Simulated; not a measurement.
**TeMo, first-principles data**

TeMo:
```xyz
2
Lattice="3.3218 0.0000 0.0000 0.0000 3.3218 0.0000 0.0000 0.0000 3.3218" Properties=species:S:1:pos:R:3 pbc="T T T"
Mo     0.0000     0.0000     0.0000
Te     1.6609     1.6609     1.6609
```

Space group Pm-3m (No. 221), CsCl type; conventional cell a = b = c = 3.322 Å, α = β = γ = 90.00°.

Method: the unnamed program at the r²SCAN level (PAW). The cell and atoms are relaxed at this level. Other levels are named where they apply.

### Cell and energy

```json
{
 "volume_per_atom": "18.33 Å³",
 "density": "10.13 g/cm³",
 "Formation energy from the elements (no fitted shifts)": "0.41 eV/atom"
}
```

### Electronic structure

```json
{
 "electronic_character": "metallic (no gap)",
 "Density of states at the Fermi level": "0.76 states/eV per atom (mean over ±0.08 eV)",
 "Gap with spin–orbit coupling": "none (metallic)"
}
```

### Mechanics

```json
{
  "Bulk modulus (Birch–Murnaghan fit)": "1630 kbar",
  "Pressure derivative B′": "4.7",
  "Elastic constants (relaxed ions, GPa)": "C11 = 328, C12 = 80.4, C44 = 98.0",
  "mechanical_stability": "stable (all eigenvalues of C positive)",
  "hill_bulk_and_shear_moduli": "163 and 108 GPa",
  "Young's modulus": "265 GPa",
  "Poisson's ratio": "0.23",
  "debye_temperature_from_the_elastic_constants": "408 K"
}
```

### Charges

```json
{
 "bader_charges": "Mo +0.46, Te -0.46 e"
}
```

The start of the workflow was typed in or built on a structure type; neither database checked (COD, Materials Project) lists it. It is a hypothetical cell. The r²SCAN relaxation kept the symmetry of its start; its stability against distortions is not shown here. The run is not spin-polarised. Its formation energy is positive at this level, so it is unstable against separation into the elements and at best metastable. As this level gives no gap, shear constants depend on the k-mesh and smearing (Fermi–Dirac, 0.1 eV here). The references are the lowest solids computed at this level, not always the standard phases. Scalar-relativistic: spin–orbit coupling is off unless named, which matters more the heavier the elements.

Potentials: the earlier of the program's two PAW sets. The files were generated under PBE; for other functionals the program regenerates the frozen cores, and for LDA and PBEsol the local potential too.
